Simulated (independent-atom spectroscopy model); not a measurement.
**Ca₂Cu: neutron scattering length density**

Material: Ca₂Cu, density 2.604 g/cm³ (from a DFT-relaxed cell). Calculated from tabulated bound coherent scattering lengths (real part) and cross sections, with absorption scaled as 1/v; nuclear scattering only.

Wavelength 1.798 Å.

```
Scattering length density                                : 1.87 × 10⁻⁶ Å⁻²
Critical q                                               : 0.00969 Å⁻¹
Absorption coefficient                                   : 0.0506 cm⁻¹
Incoherent coefficient                                   : 0.00709 cm⁻¹
N × coherent cross section (no crystal structure)        : 0.142 cm⁻¹
1/e length, absorption and incoherent                    : 173 mm
X-ray scattering length density at Cu Kα (rₑNΣf₁, Henke) : 20.8 × 10⁻⁶ Å⁻²
```
